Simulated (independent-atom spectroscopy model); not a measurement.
Model calculation of the angle-resolved photoelectron peak ratio of a uniform film on a substrate, with effective attenuation lengths from TPP-2M inelastic mean free paths (nominal band gaps) corrected for elastic scattering by the single-scattering albedo, Dirac-Hartree-Slater cross sections, magic-angle geometry in the dipole approximation. Angles are from the surface normal. Film CuO (5.92 g/cm³) on SiO₂ (2.2 g/cm³), photon energy 1486.7 eV, peaks Cu 2p3/2 (film) and Si 2s (substrate).

Attenuation lengths: 0.962 nm for the film peak in the film, 2.01 nm for the substrate peak in the film and 3.46 nm in the substrate.

Question: The model is R = R∞·[1 − exp(−d/(L_f cos θ))]/exp(−d/(L_s cos θ)), with L_f and L_s the lengths of the film and substrate peaks in the film, and R∞ = 9.839 the ratio of the two bulk signals. How thick is the film?

```
emission angle (°)  film/substrate ratio
                 0                  20.4
                10                  20.7
                20                  22.0
                30                  24.4
                40                  28.9
                45                  32.4
                50                  37.4
                55                  45.0
```

Answer: d = 1.8 nm. At normal emission 1 − exp(−d/L_f) = 0.846 and exp(−d/L_s) = 0.409, which gives R ≈ 20.4.
